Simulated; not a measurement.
Relaxed-ion elastic tensor of CsCl (CsCl type, Pm-3m) in GPa (Voigt order), the unnamed program at the PBEsol level (PAW); density 4.15 g/cm³, 33.67 Å³ per atom.

```json
[
 {"": "1", "1": "37.5", "2": "9.0", "3": "9.0", "4": "0.0", "5": "0.0", "6": "0.0"},
 {"": "2", "1": "9.0", "2": "37.5", "3": "9.0", "4": "0.0", "5": "0.0", "6": "0.0"},
 {"": "3", "1": "9.0", "2": "9.0", "3": "37.5", "4": "0.0", "5": "0.0", "6": "0.0"},
 {"": "4", "1": "0.0", "2": "0.0", "3": "0.0", "4": "8.9", "5": "0.0", "6": "0.0"},
 {"": "5", "1": "0.0", "2": "0.0", "3": "0.0", "4": "0.0", "5": "8.9", "6": "0.0"},
 {"": "6", "1": "0.0", "2": "0.0", "3": "0.0", "4": "0.0", "5": "0.0", "6": "8.9"}
]
```

Q: Is the crystal mechanically stable?

A: Yes: the smallest eigenvalue of C is 8.9 GPa.

Q: Work out the Voigt, Reuss and Hill averages.

A: K_V = 18.5, K_R = 18.5, K_H = 18.5; G_V = 11.1, G_R = 10.5, G_H = 10.8 GPa.

Q: Give Young's modulus, Poisson's ratio, Pugh's ratio and the universal anisotropy index.

A: E = 9KG/(3K + G) = 27.1 GPa; ν = 0.26; K/G = 1.71 (near the Pugh limit of 1.75, no verdict); A_U = 5G_V/G_R + K_V/K_R − 6 = 0.27.

Q: Estimate the sound speeds and the Debye temperature.

A: v_l = √((K + 4G/3)/ρ) = 2810 m/s, v_t = √(G/ρ) = 1610 m/s, mean 1790 m/s; Θ = (h/k)(3n/4πV)^(1/3) v_m = 165 K.

Q: Give the Zener ratio and Young's modulus along [100], [110] and [111].

A: A = 2C44/(C11 − C12) = 0.63; 1/E = S11 − 2(S11 − S12 − S44/2)Γ with Γ = 0, 1/4, 1/3 gives 34.1, 25.1, 23.1 GPa.

Q: Solve the Christoffel equation for the three sound speeds along [100], [110], [111].

A: Eigenvalues of C_ijkl n_j n_l equal ρv². In km/s, slowest first: [100] 1.47, 1.47, 3.01; [110] 1.47, 1.85, 2.78; [111] 1.73, 1.73, 2.71.

Symmetry was held in the PBEsol relaxation. Spin–orbit coupling is left out wherever it is not named.

Potentials: the earlier of the program's two PAW sets. The files were generated under PBE; for other functionals the program regenerates the frozen cores, and for LDA and PBEsol the local potential too.
